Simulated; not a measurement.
Method: r2SCAN, no spin polarisation; PAW, plane waves to 500 eV, 7×7×8 Γ-centred mesh, fermi-dirac occupations (width 0.0573 eV), atoms fixed.

Computed maps in the lattice plane spanned by a (left to right, 5.37 Å, 16 points from zero) and b (bottom to top, 5.37 Å, 16 points from zero), 60° apart, at height 0.000 along c. The fields are smooth PAW ones with compensation charges, not the true ones near nuclei.

Valence density. Digits on a logarithmic scale: 0 up to 0.03 e/Å³, each further digit a factor of 1.6, 9 from 1.3 e/Å³ up:
```
9998644555544689
9998655678765568
7887655799997556
5666545799999754
4455444699999964
4455544579999975
5567765558999985
5579997555799975
5589999855567765
4579999975445554
4469999996444554
5457999997545666
7655799997556788
9865567876556899
9986445555446899
9997544555445799
```

Question: The cell is LaPt5. Which atoms lie within 0.2 Å of this plane, and where (fractions of a and b)?

Answer: La at (0.00, 0.00), Pt at (0.33, 0.33), Pt at (0.67, 0.67). The whole cell:
```
La Pt
1.0
     2.68330    4.64761    0.00000
    -2.68330    4.64761    0.00000
     0.00000    0.00000    4.40025
La Pt
1 5
Direct
  0.00000 0.00000 0.00000
  0.50000 0.50000 0.50000
  0.50000 0.00000 0.50000
  0.00000 0.50000 0.50000
  0.33330 0.33340 0.00000
  0.66660 0.66670 0.00000
```

Origin: a known structure type with other elements, at an estimated volume, so it need not be a known compound. Caveats: f levels without a U or exact exchange are poorly placed.

The run behind this (6 atoms in its input) took 47 s on one thread (processor not recorded). The program was a development build.
